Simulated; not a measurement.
Relaxed-ion elastic tensor of ZrSe (CsCl type, space group No. 221) in GPa (Voigt order), the unnamed program at the PBEsol level (PAW); density 7.77 g/cm³, 18.19 Å³ per atom.

```json
[
 {"": "1", "1": "310", "2": "47.8", "3": "47.8", "4": "0.0", "5": "0.0", "6": "0.0"},
 {"": "2", "1": "47.8", "2": "310", "3": "47.8", "4": "0.0", "5": "0.0", "6": "0.0"},
 {"": "3", "1": "47.8", "2": "47.8", "3": "310", "4": "0.0", "5": "0.0", "6": "0.0"},
 {"": "4", "1": "0.0", "2": "0.0", "3": "0.0", "4": "87.5", "5": "0.0", "6": "0.0"},
 {"": "5", "1": "0.0", "2": "0.0", "3": "0.0", "4": "0.0", "5": "87.5", "6": "0.0"},
 {"": "6", "1": "0.0", "2": "0.0", "3": "0.0", "4": "0.0", "5": "0.0", "6": "87.5"}
]
```

Problem. Is the crystal mechanically stable?

Solution. Yes: the smallest eigenvalue of C is 87.5 GPa.

Problem. Work out the Voigt, Reuss and Hill averages.

Solution. K_V = 135, K_R = 135, K_H = 135; G_V = 105, G_R = 101, G_H = 103 GPa.

Problem. Give Young's modulus, Poisson's ratio, Pugh's ratio and the universal anisotropy index.

Solution. E = 9KG/(3K + G) = 246 GPa; ν = 0.20; K/G = 1.31 (brittle by the Pugh limit of 1.75); A_U = 5G_V/G_R + K_V/K_R − 6 = 0.20.

Problem. Estimate the sound speeds and the Debye temperature.

Solution. v_l = √((K + 4G/3)/ρ) = 5920 m/s, v_t = √(G/ρ) = 3640 m/s, mean 4020 m/s; Θ = (h/k)(3n/4πV)^(1/3) v_m = 455 K.

Problem. Give the Zener ratio and Young's modulus along [100], [110] and [111].

Solution. A = 2C44/(C11 − C12) = 0.67; 1/E = S11 − 2(S11 − S12 − S44/2)Γ with Γ = 0, 1/4, 1/3 gives 297, 232, 216 GPa.

Problem. Solve the Christoffel equation for the three sound speeds along [100], [110], [111].

Solution. Eigenvalues of C_ijkl n_j n_l equal ρv². In km/s, slowest first: [100] 3.36, 3.36, 6.32; [110] 3.36, 4.11, 5.86; [111] 3.87, 3.87, 5.69.

Space group Pm-3m (CsCl type). The cell is a constructed one: a structure type filled with these elements; neither database checked (COD, Materials Project) lists it. Whether it is the stable phase at ambient conditions was not checked. The cell was relaxed with PBEsol under the symmetry of its start; whether a distortion lowers the energy is not shown. No spin polarisation was allowed. As this level gives no gap, shear constants depend on the k-mesh and smearing (Fermi–Dirac, 0.1 eV here).

Potentials: the earlier of the program's two PAW sets. The files were generated under PBE; for other functionals the program regenerates the frozen cores, and for LDA and PBEsol the local potential too.
